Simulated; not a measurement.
A starting guess for Be2C:

```xyz
3
Lattice="0.0000 2.1650 2.1650 2.1650 0.0000 2.1650 2.1650 2.1650 0.0000" Properties=species:S:1:pos:R:3 pbc="T T T"
Be     1.0825     1.0825     1.0825
Be     3.2475     3.2475     3.2475
C      0.0000     0.0000     0.0000
```

Task: What pressure does PBEsol (plane waves, PAW) find here?

Result: -2.7 GPa.

Task: Cell and atoms are relaxed under the start's symmetry. What changes?

Result: The volume shrinks by 1.3 % and the energy changes by -1 meV/atom; space group Fm-3m. Structure at the end of this first relaxation, on a coarse k-mesh:
```xyz
3
Lattice="0.0000 2.1554 2.1554 2.1554 0.0000 2.1554 2.1554 2.1554 0.0000" Properties=species:S:1:pos:R:3 pbc="T T T"
Be     1.0777     1.0777     1.0777
Be     3.2330     3.2330     3.2330
C      0.0000     0.0000     0.0000
```

The cell was relaxed with PBEsol under the symmetry of its start.

Potentials: the later of the program's two PAW sets.
